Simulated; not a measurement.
# EuGa2 with scf.initial_density.chi_scale changed

Level of theory: PBE, collinear spin, scalar-relativistic; plane waves to 420 eV (PAW set soft_2), k-mesh 9×9×8. These are the settings of the reference run.

Cell:

```
Eu Ga
1.0
     4.32248    0.00000    0.00000
    -2.16124    3.74338    0.00000
     0.00000    0.00000    4.43853
Eu Ga
1 2
Direct
  0.00000 0.00000 0.00000
  0.33333 0.66667 0.50000
  0.66667 0.33333 0.50000
```

The reference run of this cell is solved again as a single point with these keys changed:

| key | reference run | changed run |
| --- | --- | --- |
| scf.initial_density.chi_scale | not typed | 0.3 |

Question: Does this change matter?

Answer: 

| quantity | reference run | changed run |
| --- | --- | --- |
| energy, changed less reference (meV an atom) | 0 | 0.0 |
| pressure (GPa) | 0.0 | 0.0 |
| largest force (eV/Å) | 0.00 | 0.00 |
| gap on the mesh (eV) | 0.00 | 0.00 |
| moment of the cell (μB) | 7.00 | 7.00 |

It took 18 iterations.

Caveats: the reference run: 4f shell without a U, which puts 4f levels too near the Fermi level; the reference run: open f or d shells may hold a state above the lowest; a single point, atoms not relaxed again.

Timing: of two timed runs behind this (inputs of 3 atoms), the shorter needed 1.8 s of wall time and the longer 7.9 s, on 8 threads of AMD EPYC 9R45 (Zen 5). Of these: PBE cell relaxation, 7.9 s. The hosts were shared with other jobs. The program was a development build.
